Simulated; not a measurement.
## TlBi, all-electron reference calculation

System: artificial TlBi in an hcp lattice with alternating layers, strained and with atoms displaced, one atom being moved towards a neighbour.

Full-potential LAPW; functional PBE; scalar relativity, no spin–orbit coupling, point nuclei. Coarse mesh: 3×3×1 Γ-centred, σ = 0.15 eV (Fermi–Dirac). For a metal, stress, forces and moments on so few k-points can be far from the converged ones. The run is spin-unpolarised. Atoms are numbered as listed.

```
Bi Tl
1.0
     3.62414   -0.00321   -0.08844
    -1.81485    2.97939   -0.07656
    -0.14443   -0.22774    6.05832
Bi Tl
1 1
Direct
  0.48337 0.89399 0.01859
  0.66818 0.36900 0.34253
```

```json
{"atom": "Bi1", "Fx (eV/Å)": "0.600", "Fy (eV/Å)": "-4.437", "Fz (eV/Å)": "-9.962"}
{"atom": "Tl2", "Fx (eV/Å)": "-0.600", "Fy (eV/Å)": "4.437", "Fz (eV/Å)": "9.962"}
```

Stress (GPa; xx, yy, zz, yz, xz, xy; compression positive): -0.72, 17.63, 46.18, 22.45, -2.74, -4.04.

| Item | Value |
| --- | --- |
| All-electron free energy E − TS (its zero hangs on the relativistic scheme and nucleus) | -1136798.222 eV |
| Pressure | 21.03 GPa |
| Largest force | 10.922 eV/Å |

Switch to r2SCAN by all-electron PAW datasets generated for the cell without frozen cores, scalar-relativistic, point nucleus, all else held.

Relative to PBE, the pressure decreases by 0.80 GPa to 20.23 GPa, and the forces move by 0.144 eV/Å (r.m.s. over the atoms).

Forces (eV/Å): Bi1 (0.604, -4.386, -9.827); Tl2 (-0.604, 4.386, 9.828).

Now LDA (PW92) by all-electron full-potential LAPW, scalar-relativistic, point nucleus at the same geometry. How do the results move?

Beside PBE, the pressure decreases by 4.69 GPa to 16.34 GPa, and the forces move by 0.890 eV/Å (r.m.s. over the atoms).

Forces (eV/Å): Bi1 (0.579, -4.160, -9.117); Tl2 (-0.579, 4.160, 9.117).
